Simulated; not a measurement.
TiClF: competing structures

These are results of DFT PBE, scalar-relativistic, plane waves, PAW, not measurements. Settings: cutoff 420 eV, Γ-centred meshes spaced at most about 0.3 Å⁻¹, and about 0.25 Å⁻¹ or finer for metals (2π included), Gaussian smearing. Spin is collinear in cells that carry moments; the others ran without spin or lost their moments.

Energies over the elements count from the elements' standard structures at the same level (Cl₂, F₂ as molecules), with no fitted energy shifts.

All energies are static (0 K, no zero-point motion). The comparison covers the computed candidates alone. No dispersion correction is applied, so the spacing and binding between layers, chains or molecules are poorly described (P6_3mc, Cmmm, P4/nmm), and this can change margins and order among such cells. Kohn–Sham gaps at this level usually fall short of measured ones. In such compounds of Ti a zero gap at this level may well be an artefact, since no Hubbard U is applied. The magnetic state reached may not be the lowest.

Invented guesses were relaxed alike, and ends that match in structure, energy and magnetic state were merged. ΔE counts from the first row. Coordination counts Cl or F atoms around Ti (for each partner element, those within 1.25 times its shortest distance or 1.15 times the sum of covalent radii, where it is the nearest in units of that sum or under 1.3; a plus sign parts groups by distance over the sum of covalent radii). The ends were matched against large subsets of the Crystallography Open Database and the Materials Project, so a missing match doesn't prove that a structure is unreported.

| # | reached from | type and space group | atoms | Å³/atom | coordination | ΔE (meV/atom) | gap on mesh (eV) | moments | in databases | checks |
| --- | --- | --- | --- | --- | --- | --- | --- | --- | --- | --- |
| 1 | random cell | P6_3mc (No. 186) | 6 | 18.3 | Ti 6 | 0 | 1.13 | none | no match | unstable against strain, though with phonons real on a 3×3×1 q mesh, imaginary between its points (to 11i cm⁻¹, which can come from the interpolation) |
| 2 | random cell | Cmmm (No. 65) | 3 | 22.9 | Ti 4 | 308 | 0.00 | parallel, 1.1 μB | no match | - |
| 3 | SrSiNi type (P-6m2) | P-6m2 (No. 187) | 3 | 16.0 | Ti 3+6 | 419 | 0.00 | parallel, 1.4 μB | no match | - |
| 4 | SrSnP type (P4/nmm) | P4/nmm (No. 129) | 6 | 21.9 | Ti 2 | 552 | 0.00 | none | no match | - |
| 5 | HoAlGa type (P-6m2) | P-6m2 (No. 187) | 3 | 16.0 | Ti 3 | 819 | 0.00 | parallel, 1.4 μB | no match | - |

The lowest: Space group P6_3mc (No. 186), hexagonal, a = 3.088 Å, c = 13.280 Å. Ti is surrounded by 3 F at 2.17 Å and 3 Cl at 2.41 Å; Cl is surrounded by 3 Ti at 2.41 Å, 1 F at 2.86 Å and 6 Cl at 3.09 Å; F is surrounded by 3 Ti at 2.17 Å and 1 Cl at 2.86 Å. Its energy over the elements is −2.127 eV/atom. A negative formation energy is needed for stability but isn't enough: competing phases decide. An observed structure of this formula, if there is one, may be missing.

```
Ti Cl F
1.0
     3.08845    0.00000    0.00000
    -1.54423    2.67468    0.00000
     0.00000    0.00000   13.28021
Ti Cl F
2 2 2
Cartesian
  0.0000 1.7831 6.3371
  1.5442 0.8916 12.9772
  0.0000 0.0000 1.3252
  0.0000 0.0000 7.9653
  0.0000 0.0000 5.1068
  0.0000 0.0000 11.7469
```

The second: Space group Cmmm (No. 65), orthorhombic, a = 3.962 Å, b = 7.274 Å, c = 4.774 Å. Ti has 2 F at 1.98 Å and 2 Cl at 2.39 Å; Cl has 2 Ti at 2.39 Å; around F lie 2 Ti at 1.98 Å. Counting Cl or F atoms around Ti, the first has Ti 6 and the second has Ti 4. Cells relaxed within their symmetry can be saddle points. Some structure types and database cells were kept out of the candidates from the start, so a known form may be missing.
